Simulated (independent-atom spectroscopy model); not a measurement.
Simulated: angle-resolved photoelectron peak ratio of a uniform film on a substrate, with effective attenuation lengths from TPP-2M inelastic mean free paths (nominal band gaps) corrected for elastic scattering by the single-scattering albedo, Dirac-Hartree-Slater cross sections, magic-angle geometry in the dipole approximation. Angles are from the surface normal. Film Cu (8.16 g/cm³) on Si (2.33 g/cm³), photon energy 1486.7 eV, peaks Cu 2p3/2 (film) and Si 2s (substrate).

Attenuation lengths: 0.784 nm for the film peak in the film, 1.64 nm for the substrate peak in the film and 2.75 nm in the substrate.

Question: The model is R = R∞·[1 − exp(−d/(L_f cos θ))]/exp(−d/(L_s cos θ)), with L_f and L_s the lengths of the film and substrate peaks in the film, and R∞ = 7.684 the ratio of the two bulk signals. How thick is the film?

| emission angle (°) | film/substrate ratio |
| --- | --- |
| 0 | 15.0 |
| 10 | 15.3 |
| 20 | 16.2 |
| 30 | 18.0 |
| 40 | 21.2 |
| 45 | 23.7 |
| 50 | 27.3 |
| 55 | 32.6 |

Answer: d = 1.4 nm. At normal emission 1 − exp(−d/L_f) = 0.832 and exp(−d/L_s) = 0.425, which gives R ≈ 15.0.
